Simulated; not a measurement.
An input:

Input:
```yaml
crystal:
  lattice:
    - [-2.0733933888, 2.0733933888, 6.6670458616]
    - [2.0733933888, -2.0733933888, 6.6670458616]
    - [2.0733933888, 2.0733933888, -6.6670458616]
  atoms:
    - { symbol: Ba, position: [0.3526395481, 0.3526395481, 0.0] }
    - { symbol: Ba, position: [0.6473604519, 0.6473604519, 0.0] }
    - { symbol: Hf, position: [0.0, 0.0, 0.0] }
    - { symbol: O, position: [0.5, 0.0, 0.5] }
    - { symbol: O, position: [0.0, 0.5, 0.5] }
    - { symbol: O, position: [0.1573852227, 0.1573852227, 0.0] }
    - { symbol: O, position: [0.8426147773, 0.8426147773, 0.0] }
kpoints:
  mp_grid: { grid: [9, 9, 9] }
  band_path:
    path:
      - [[0.0, 0.0, 0.0], [0.0, 0.0, 0.5], [0.25, 0.25, 0.25], [0.0, 0.5, 0.0], [0.0, 0.0, 0.0], [0.5, 0.5, -0.5], [0.2741789002, 0.7258210998, -0.2741789002]]  # Γ-X-P-N-Γ-M-S
      - [[-0.2741789002, 0.2741789002, 0.2741789002], [0.0, 0.0, 0.0]]  # S_0-Γ
      - [[0.0, 0.0, 0.5], [-0.0483578004, 0.0483578004, 0.5]]  # X-R
      - [[0.5, 0.5, -0.0483578004], [0.5, 0.5, -0.5]]  # G-M
      - [VBM, CBM]
    npoints: 12
basis: { xc_grid: 2 }
hamiltonian:
  xc: pbesol
  pseudopotentials: { kind: paw }
scf:
  n_extra_bands: 14
  convergence: { dr2_threshold: 0.0000000001 }
  occupations: { method: fixed }
checkpoint: { write: static.run }
output:
  forces: true
  stress: true
  eigenvalues: true
  cutoff_correction: 700 eV
  dos:
    e_range: [-15.0, 12.0]
    de: 0.05
    nscf_kmesh: { grid: [14, 14, 14] }
    projected: { site_lists: { cell: [Ba, Hf, O] } }
```

Task: How many symmetry operations and irreducible k-points will the run report?

Result: 16 operations, 75 of 729 k-points.

Task: With a cutoff of 420 eV, how many plane waves at Γ?

Result: 2243.

It took very roughly 3 core-minutes on shared server cores.

Space group I4/mmm. The first step of the workflow began from a Materials Project structure, measured or hypothetical; the Crystallography Open Database copy checked does not list it. Whether it is the stable phase at ambient conditions was not checked. The cell was relaxed with PBEsol under the symmetry of its start; its stability against distortions is not shown here. The run is not spin-polarised. Spin–orbit coupling is left out wherever it is not named.

Potentials: the later of the program's two PAW sets.

The program is a plane-wave DFT code.
